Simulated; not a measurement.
**What DFT gives for Pa**

```xyz
1
Lattice="0.0000 2.3419 2.3419 2.3419 0.0000 2.3419 2.3419 2.3419 0.0000" Properties=species:S:1:pos:R:3 pbc="T T T"
Pa    0.0000    0.0000    0.0000
```

Level: r2SCAN, no spin polarisation; 500 eV; 12×12×12 Γ-centred mesh; cold occupations (width 0.0597 eV); the program, fixed geometry.

Question: Describe some of the short contacts.

Answer: Pa–Pa at 3.31 Å: least valence density 0.21 e/Å³ and ELF 0.14 there. These are pseudo-fields; inside the PAW spheres they differ from the all-electron ones.

Question: Metal or insulator?

Answer: It is a metal, with about 1.6 states/eV a cell as the mean within 0.25 eV of the Fermi level, mostly Pa f (73 %) and Pa d (20 %).

Question: Is the cell too large or too small?

Answer: The pressure is -2.0 GPa (compression positive), so with the atoms held at these fractions the cell would first shrink.

Origin: a known structure type with other elements, at an estimated volume, so it need not be a known compound. Caveats: many states at the Fermi level without spin polarisation, so a magnetic state may lie lower.

The run behind this took 8.8 s (wall time) on one thread (processor not recorded). The program was a development build.
